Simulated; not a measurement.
Ge (diamond, space group No. 227) under volume change, the unnamed program at the HSE06 level (PAW), scaled uniformly.

| V (Å³/atom) | E − E(relaxed) (meV/atom) | P (GPa) | gap on the k-mesh (eV) |
|---|---|---|---|
| 20.882 | 50.6 | 8.57 | 1.06 |
| 21.570 | 21.2 | 5.22 | 0.99 |
| 22.259 | 5.0 | 2.39 | 0.87 |
| 22.947 | 0.0 | -0.01 | 0.73 |
| 23.635 | 4.5 | -2.03 | 0.42 |
| 24.324 | 16.9 | -3.72 | 0.13 |

Q: What does a third-order Birch–Murnaghan fit give for V₀, B₀ and B′?

A: V₀ = 22.95 Å³/atom, B₀ = 73.1 GPa, B′ = 4.6.

Q: How does the gap respond to pressure near equilibrium?

A: It grows under pressure, but no single coefficient holds on both sides. From 0.73 eV at the relaxed volume it falls to 0.42 eV at -2.03 GPa, yet rises only to 0.87 eV at 2.39 GPa. At the relaxed volume this calculation has the conduction-band minimum at Γ (measured Ge has it at L). The Γ state rises fast under compression, so another valley, which shifts more slowly, then sets the gap.

Space group Fd-3m (diamond). The cell was relaxed with HSE06 under the symmetry of its start. Spin–orbit coupling is left out wherever it is not named.

Potentials: the later of the program's two PAW sets.
